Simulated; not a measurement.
The relaxed structure here is a generated cell of Cr: the first start was made by placing the elements on the sites of a structure type, and the end was not matched to a known phase here, so it may be hypothetical. Known forms of Cr include space group No. 229.

A relaxed structure of Cr. Space group Cmmm (No. 65). All values below come from r2SCAN (plane waves to 500 eV, PAW, scalar-relativistic).

```xyz
1
Lattice="1.1851 -2.2548 0.0000 1.1851 2.2548 0.0000 0.0000 0.0000 2.2562" Properties=species:S:1:pos:R:3 pbc="T T T"
Cr     0.0000     0.0000     0.0000
```

| Quantity | Result |
|---|---|
| Volume per atom | 12.06 Å³ |
| Band gap | zero (metallic) |
| Density of states at the Fermi level | about 0.99 states/eV/atom (0.05 eV Fermi–Dirac broadening, 22×22×20 k-mesh) |
| Shortest distances | Cr–Cr 2.26 Å |
| k-mesh | 22×22×20 |

No spin polarisation in the result. A magnetic state may lie lower.

The run could not lose the symmetry of its start, so the end can be a saddle point.

It was reached from a disturbed copy of a Pm-3m (No. 221) cell (simple cubic type), against which it lies -0.29 eV/atom.
